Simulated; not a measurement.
SiO2:
```
SiO2
1.0
    4.15495     0.00000     0.00000
    0.00000     4.15495     0.00000
    0.00000     0.00000     2.66142
Si O
2 4
Direct
  0.00000   0.00000   0.00000
  0.50000   0.50000   0.50000
  0.30559   0.30559   0.00000
  0.80559   0.19441   0.50000
  0.19441   0.80559   0.50000
  0.69441   0.69441   0.00000
```

Cartesian axes are those of the cell as given.

Question: Give the high-frequency dielectric tensor and the Born effective charge tensors of the independent atoms from DFPT, LDA in a plane-wave PAW code.

Answer: 
ε∞:
```
3.38  0.00  0.00
0.00  3.38  0.00
0.00  0.00  3.55
```
Z* of atom 1 (Si), rows: field, columns: displacement, in e:
```
3.81  0.36  0.00
0.36  3.81  0.00
0.00  0.00  4.07
```
Z* of atom 3 (O), rows: field, columns: displacement, in e:
```
-1.90  -0.57   0.00
-0.57  -1.90   0.00
 0.00   0.00  -2.03
```

Space group P4_2/mnm (rutile). This is a known high-pressure phase of the composition, computed here at zero pressure and temperature. The LDA relaxation kept the symmetry of its start; phonons on a q-mesh show no instability.

Potentials: the later of the program's two PAW sets.
